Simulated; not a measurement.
**From formation energies to a reaction energy: Y3Ge**

All numbers below come from DFT PBE, scalar-relativistic, plane waves, PAW. Settings: cutoff 420 eV, Γ-centred meshes spaced at most about 0.3 Å⁻¹, and about 0.25 Å⁻¹ or finer for metals (2π included), Gaussian smearing. No spin polarisation.

The zero of energy is the elements' standard structures at the same level; no fitted shifts are applied.

Temperature and zero-point effects are left out.

A trial structure of Y3Ge (reached from: close-packed layers stacked ABCB; relaxed: space group P-6m2 (No. 187), a = 3.599 Å, c = 10.299 Å) has a formation energy of -0.202 eV/atom. At its composition the lowest mixture among the elements and 5 reference phases computed alike (others may be missing) consists of these:

```csv
phase,source,ΔE_f (eV/atom)
Y (solid),element,0.000
Y5Ge3 (P6_3/mcm),Materials Project,-0.843
```

Question: Write the balanced decomposition and find its energy per atom, per formula unit and per mole of formula units.

Answer: Balancing Y and Ge gives 3 Y3Ge → 4 Y + Y5Ge3. The left side holds 12 atoms, and the products take 4/12 (Y) and 8/12 (Y5Ge3) of them. The mixture therefore lies at 4/12 × (0.000) + 8/12 × (-0.843) = -0.562 eV/atom. The reaction energy is -0.562 − (-0.202) = -0.360 eV/atom. Times 4 atoms that is -1.440 eV per Y3Ge, and times 96.485 it is -139 kJ per mole of Y3Ge. Decomposition is downhill, so the trial structure is unstable against this mixture.
